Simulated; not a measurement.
Input file for the program:

Input:
```yaml
crystal:
  lattice:
    - [3.4464506467, 0.0, 0.0]
    - [-1.7232253233, 2.9847138129, 0.0]
    - [0.0, 0.0, 5.5703102488]
  atoms:
    - { symbol: Cr, position: [0.0, 0.0, 0.0] }
    - { symbol: Se, position: [0.6666666667, 0.3333333333, 0.742057295] }
    - { symbol: Se, position: [0.3333333333, 0.6666666667, 0.257942705] }
    # started spin-polarised (site moments not shown); the run ended ferromagnetic
kpoints:
  mp_grid: { grid: [14, 14, 8] }
  band_path:
    path:
      - [[0.0, 0.0, 0.0], [0.5, 0.0, 0.0], [0.3333333333, 0.3333333333, 0.0], [0.0, 0.0, 0.0], [0.0, 0.0, 0.5], [0.5, 0.0, 0.5], [0.3333333333, 0.3333333333, 0.5], [0.0, 0.0, 0.5]]  # Γ-M-K-Γ-A-L-H-A
      - [[0.5, 0.0, 0.5], [0.5, 0.0, 0.0]]  # L-M
      - [[0.3333333333, 0.3333333333, 0.5], [0.3333333333, 0.3333333333, 0.0]]  # H-K
    npoints: 12
basis: { xc_grid: 2 }
hamiltonian:
  xc: pbesol
  pseudopotentials: { kind: paw }
magnetization: { spin_polarized: true }
scf:
  n_extra_bands: 10
  convergence: { dr2_threshold: 0.0000000001 }
  occupations: { method: gaussian, width: 0.05 }
checkpoint: { write: metal.run }
output:
  forces: true
  stress: true
  eigenvalues: true
  cutoff_correction: 700 eV
  dos:
    e_range: [-15.0, 12.0]
    de: 0.05
    nscf_kmesh: { grid: [21, 21, 11] }
    projected: { site_lists: { cell: [Cr, Se] } }
```

Output (shortened):

```
Pseudopotential: Cr, paw, valence charge 14
Pseudopotential: Se, paw, valence charge 16
Functional definition: PBEsol
Crystal: 3 atoms, lattice volume = 57.300 Å³
Basis set: ecut = 420 eV, 1099 PW (Γ), exchange–correlation on 48×48×80 points (8 copies of the dense FFT grid, shifted against one another)
Bands: 33, of which v1, the nominal top of the filled ones, is band 23 counted from 1 (22 counted from 0)
Symmetry: 12 space group operations
Space group: P-3m1 (ITA 164), of the structure as read, at distance tolerance 3.9e-5 Å
k-points: 168 of 1568
SCF iter   1: F=—  HF=-14199.627389 eV  |F-HF|=—  |Δ(HF+E_count)|=         —  Δρ=2.77e-2 (↑2.53e-2 ↓2.77e-2)  dr2=2.98e0  dr2_m=7.45e-2  M=2.149 μB ∫|m|=2.648 μB  β_m=0.30  ethr=3.10e-3  ⟨swp⟩=5.2  Hψ=41710  notcnv=0  defer=26
Mixer restart at iter 1: flushing history
preconditioner: auto → Kerker (q_TF=auto, 2.630 Å⁻¹)
spin=Collinear: Kerker preconditioning applied to the charge; magnetization (m = ρ↑ − ρ↓) channel mixes plain (no charge-response kernel on spin).
SCF iter   2: F=—  HF=-14199.241855 eV  |F-HF|=—  |Δ(HF+E_count)|=   3.86e-1  Δρ=2.21e-2 (↑1.94e-2 ↓2.21e-2)  dr2=1.94e0  dr2_m=6.00e-2  M=2.186 μB ∫|m|=2.756 μB  β_m=0.65  ethr=3.10e-3  ⟨swp⟩=2.0  Hψ=15585  notcnv=0  defer=1531
SCF iter   3: F=—  HF=-14198.876843 eV  |F-HF|=—  |Δ(HF+E_count)|=   3.65e-1  Δρ=8.46e-3 (↑8.46e-3 ↓5.27e-3)  dr2=1.30e-1  dr2_m=2.89e-3  M=2.183 μB ∫|m|=2.908 μB  β_m=0.60  ethr=3.10e-3  ⟨swp⟩=2.1  Hψ=14620  notcnv=0  defer=1538
SCF iter   4: F=—  HF=-14198.912101 eV  |F-HF|=—  |Δ(HF+E_count)|=   3.53e-2  Δρ=3.34e-3 (↑3.34e-3 ↓3.26e-3)  dr2=3.39e-2  dr2_m=5.47e-4  M=2.188 μB ∫|m|=2.954 μB  β_m=0.80  ethr=2.83e-4  ⟨swp⟩=2.5  Hψ=18895  notcnv=0  defer=1540
SCF iter   5: F=—  HF=-14198.921774 eV  |F-HF|=—  |Δ(HF+E_count)|=   9.67e-3  Δρ=1.55e-3 (↑1.05e-3 ↓1.55e-3)  dr2=5.92e-3  dr2_m=7.44e-5  M=2.177 μB ∫|m|=2.948 μB  β_m=0.83  ethr=7.38e-5  ⟨swp⟩=2.0  Hψ=15390  notcnv=0  defer=1541
SCF iter   6: F=—  HF=-14198.918882 eV  |F-HF|=—  |Δ(HF+E_count)|=   2.89e-3  Δρ=2.88e-3 (↑2.88e-3 ↓7.45e-4)  dr2=6.77e-3  dr2_m=8.48e-4  M=2.191 μB ∫|m|=2.972 μB  β_m=0.77  ethr=1.29e-5  ⟨swp⟩=2.1  Hψ=18621  notcnv=0  defer=1548
SCF iter   7: F=—  HF=-14198.920841 eV  |F-HF|=—  |Δ(HF+E_count)|=   1.96e-3  Δρ=1.77e-3 (↑1.77e-3 ↓5.28e-4)  dr2=3.65e-3  dr2_m=2.40e-4  M=2.190 μB ∫|m|=2.970 μB  β_m=0.88  ethr=1.29e-5  ⟨swp⟩=2.1  Hψ=14005  notcnv=0  defer=1547
SCF iter   8: F=—  HF=-14198.921360 eV  |F-HF|=—  |Δ(HF+E_count)|=   5.19e-4  Δρ=7.45e-4 (↑7.45e-4 ↓2.44e-4)  dr2=9.75e-4  dr2_m=4.23e-5  M=2.189 μB ∫|m|=2.966 μB  β_m=0.94  ethr=7.94e-6  ⟨swp⟩=2.0  Hψ=12825  notcnv=0  defer=1548
SCF iter  15: F=-14198.921328 eV  HF=-14198.921328 eV  |F-HF|=7.82e-11  |Δ(HF+E_count)|=  2.73e-11  Δρ=2.08e-7 (↑2.08e-7 ↓1.11e-7)  dr2=8.78e-11  dr2_m=1.57e-12  M=2.186 μB ∫|m|=2.963 μB  ethr=1.00e-12  ⟨swp⟩=7.4  Hψ=50161  notcnv=0
SCF 1 converged in 15 iterations: F = -14198.921328 eV  dr2 = 8.78e-11
NSCF: frozen V_eff on 111 k-points
NSCF: frozen V_eff on 473 k-points
SCF converged after 15 iterations
Magnetization: 2.1865 μB (24.0932 up, 21.9068 down)
Absolute magnetization: 2.9433 μB (∫|ρ↑−ρ↓|, with the PAW one-centre terms)
Spin contamination: 0.1977 ħ² per cell (⟨S²⟩ above its minimum at these occupations)
Per-site moments (μB) at R_I (Å): [(2.3020362513280865, 1.0124161013053206), (-0.1375944118127276, 1.0124161013053206), (-0.13759441181272794, 1.0124161013053208)]
Free energy (F): -14198.921328 eV
Harris-Foulkes:  -14198.921328 eV  (|F-HF|=7.82e-11)
Internal energy: -14198.919028 eV  (E = F + TS)
E sigma→0 (E₀):  -14198.920178 eV
Entropy (-TS):   -0.002300 eV (-0.767 meV/atom)
Estimated correction to a cutoff of 700 eV: -0.003903 eV
Fermi energy:    10.996446 eV
--- Per-component energies (eV) ---
  E_band       = -931.695397
  E_kinetic    = 579.968996
  E_local      = -6245.518017  (includes V_loc(G=0)·N_el)
  E_nonlocal   = -1101.643260
  E_hartree    = 3007.641430
  E_xc         = -345.095195
  E_vxc        = -373.514675  (∫ρ·V_xc dr)
  E_paw        = -4905.091475  (= ΣΔE_a)
  E_vpaw       = 193.729143  (= ΣTr[D̂ρ^β])
  E_aug_tail   = -0.000800  (compensation charges beyond the density's cutoff)
  E_ewald      = -5191.357608
  E_core_change = 2.176900  (= ΣΔE_core)
  E_smearing   = -0.002300  (= −TS)
  E_closure    =  0.000000  (closes the sum)
  Σ components = -14198.921328   (vs F -14198.921328, Δ=0.00e0)
  [band-id]    e_kinetic+e_local+e_nonlocal+2·e_hartree+e_vxc+e_vpaw+e_augmentation_tail = -931.695753   (vs E_band -931.695397, Δ=-3.56e-4)
--- Forces (eV/Å), atoms counted from 1 ---
  atom   1  Cr     0.00000000     0.00000000     0.00000000
  atom   2  Se     0.00000000     0.00000000    -0.00008926
  atom   3  Se     0.00000000     0.00000000     0.00008926
  max |Σ_I F_I| component: 0.0 eV/Å
--- Stress (GPa, compression-positive) ---
        0.000846       0.000000       0.000000
        0.000000       0.000846       0.000000
        0.000000       0.000000      -0.003153
  P = ⅓ Tr σ = -0.0005 GPa (-0.005 kbar)
--- Band table (eV; the first three rows and the last of 336) ---
  k-point 0 ↑: bands = ["-61.3108", "-36.5479", "-36.5479", "-36.5461", "-36.5461", "-36.5365", "-36.5365", "-36.5353", "-36.5353", "-36.5308", "-36.5303", "-32.7891", "-32.7755", "-32.7755", "-3.5687", "-1.5308", "4.9307", "7.9578", "7.9578", "9.7767", …
  k-point 1 ↑: bands = ["-61.3108", "-36.5480", "-36.5480", "-36.5459", "-36.5459", "-36.5364", "-36.5364", "-36.5354", "-36.5354", "-36.5308", "-36.5304", "-32.7891", "-32.7755", "-32.7755", "-3.5166", "-1.6414", "5.1366", "7.9659", "7.9659", "9.7744", …
  k-point 2 ↑: bands = ["-61.3108", "-36.5483", "-36.5483", "-36.5457", "-36.5457", "-36.5363", "-36.5363", "-36.5355", "-36.5355", "-36.5308", "-36.5304", "-32.7891", "-32.7755", "-32.7755", "-3.3651", "-1.9250", "5.6974", "7.9856", "7.9856", "9.6102", …
  k-point 167 ↓: bands = ["-58.8199", "-36.5771", "-36.5758", "-36.5756", "-36.5750", "-36.5646", "-36.5646", "-36.5642", "-36.5633", "-36.5549", "-36.5549", "-30.3650", "-30.3439", "-30.3372", "-1.4490", "-1.4050", "6.1099", "6.2060", "7.0671", "7.4527", …
```

Cost: around 2.4 core-minutes (rough) on shared cores.

The workflow started from a Materials Project entry (that database holds measured and hypothetical structures alike); the Crystallography Open Database copy checked does not list it. COD files the formula under space group No. 12, so this cell is another polymorph or a model. Its standing as an ambient phase is unchecked. Symmetry was held in the PBEsol relaxation; whether a distortion lowers the energy is not shown. Magnetic state: ferromagnetic, chosen from 5 collinear starts compared on coarse meshes (ties went to the first, and starts can fall back to one state), not a proven ground state. No Hubbard U is applied. A crystal of weakly bound layers computed without a dispersion correction: the cell and the soft elastic constants depend strongly on that. The compound may be a true metal, but semilocal functionals without U, or a wrong spin order, can also close a gap. Scalar-relativistic: spin–orbit coupling is off unless named, which matters more the heavier the elements.

Potentials: the later of the program's two PAW sets.

The program is a plane-wave DFT code.
